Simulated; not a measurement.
**A decomposition energy, worked out: InGa2P3**

Method: DFT PBE, scalar-relativistic, plane waves, PAW. Settings: cutoff 420 eV, Γ-centred meshes spaced at most about 0.3 Å⁻¹, and about 0.25 Å⁻¹ or finer for metals (2π included), Gaussian smearing. No spin polarisation.

Energies over the elements count from the elements' standard structures at the same level, with no fitted energy shifts. The references include black phosphorus.

These are static total energies at zero pressure. The reference form of P is held partly by dispersion forces, which this level lacks.

A trial structure of InGa2P3 (reached from: In and Ga ordered on rock salt sites; relaxed: space group I4/mmm (No. 139), a = 3.758 Å, c = 15.842 Å) has a formation energy of 0.021 eV/atom. At its composition the lowest mixture among the elements and 6 reference phases computed alike (others may be missing) consists of these:

```json
{"phase": "GaP (F-43m)", "source": "Materials Project", "ΔE_f (eV/atom)": "-0.432"}
{"phase": "InP (F-43m)", "source": "Materials Project", "ΔE_f (eV/atom)": "-0.245"}
```

Question: Write the balanced decomposition and find its energy per atom, per formula unit and per mole of formula units.

Answer: Balancing In, Ga and P gives InGa2P3 → 2 GaP + InP. The left side holds 6 atoms, and the products take 4/6 (GaP) and 2/6 (InP) of them. The mixture therefore lies at 4/6 × (-0.432) + 2/6 × (-0.245) = -0.370 eV/atom. The reaction energy is -0.370 − (0.021) = -0.391 eV/atom. Times 6 atoms that is -2.346 eV per InGa2P3, and times 96.485 it is -226 kJ per mole of InGa2P3. Decomposition is downhill, so the trial structure is unstable against this mixture.
